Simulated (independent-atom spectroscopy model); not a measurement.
Model calculation of the refractive index n = 1 − δ + i β from Henke atomic scattering factors, independent atoms; the tables cover 30 eV to 30 keV.

The intended calculation: RbV₃O₈, density 3.678 g/cm³, photon energy 6930.3 eV.

Question: This was typed. What does the program do?

```yaml
formula: RbV3O8
density: 0.3678   # g/cm3
photon_energy: 6930.3   # eV
```

Answer: It runs and returns δ = 1.468e-06, β = 9.422e-08. The density was typed ten times too small, and δ and β scale with it. The sound input gives δ = 1.468e-05 and β = 9.422e-07.
